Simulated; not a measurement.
## GaSi2: course of a relaxation

Method: DFT PBEsol, scalar-relativistic, plane waves, PAW. (420 eV cutoff, 12×12×16 k-mesh, Gaussian smearing of 0.10 eV, no spin polarisation)

What was changed in ScSi2: Sc → Ga on all its sites, cell and atoms relaxed.

Input:

```yaml
crystal:
  lattice:
    - [4.4812056906, -1.0e-10, 0.0]
    - [-2.2406028452, 3.8808379677, 0.0]
    - [0.0, 0.0, 2.6793889412]
  atoms:
    - { symbol: Ga, position: [0.0, 0.0, 0.0] }
    - { symbol: Si, position: [0.3333333333, 0.6666666667, 0.5] }
    - { symbol: Si, position: [0.6666666667, 0.3333333333, 0.5] }
basis:
  ecutwfc: 420
kpoints:
  mp_grid: { grid: [12, 12, 16] }
hamiltonian:
  xc: pbesol
scf:
  occupations: { method: gaussian, width: 0.1 }
output:
  forces: true
  stress: true
  eigenvalues: true
relax:
  adjacent_minimum: "off"
  f_tol: 0.01
  max_steps: 60
  cell: { stress_tol: 0.1 }
```

F is the free energy. Steps run on the plane waves of an earlier cell, but the last one, and at times one on the way, on a freshly chosen basis, so a repeated geometry can differ a little in energy.

Steps:

```tsv
step	F − F(1) (eV)	largest force component (eV/Å)	V (Å³/atom)	P (GPa)
1	0.0000	0.000	15.532	0.12
2	-0.0023	0.000	15.553	-0.01
3	-0.0047	0.000	15.500	0.38
4	-0.0040	0.000	15.629	-0.31
5	-0.0049	0.000	15.588	-0.13
6	-0.0050	0.000	15.566	0.02
7	-0.0050	0.000	15.568	0.00
8	-0.0050	0.000	15.568	0.00
```

Relaxed structure:

```xyz
3
Lattice="4.5267 0.0000 0.0000 -2.2634 3.9202 0.0000 0.0000 0.0000 2.6318" Properties=species:S:1:pos:R:3 pbc="T T T"
Ga    0.0000    0.0000    0.0000
Si    0.0000    2.6135    1.3159
Si    2.2634    1.3067    1.3159
```

The structure is hexagonal, space group P6/mmm (No. 191). Conventional cell: a = 4.527 Å, b = 4.527 Å, c = 2.632 Å, α = 90.00°, β = 90.00°, γ = 120.00°. Ga (site symmetry 6/mmm) has 2 Ga at 2.63 Å and 12 Si at 2.93 Å as nearest neighbours. Si (site symmetry -6m2) is surrounded by 5 Si at 2.61 to 2.63 Å and 6 Ga at 2.93 Å.

The run converged. The run took roughly 25 core-seconds.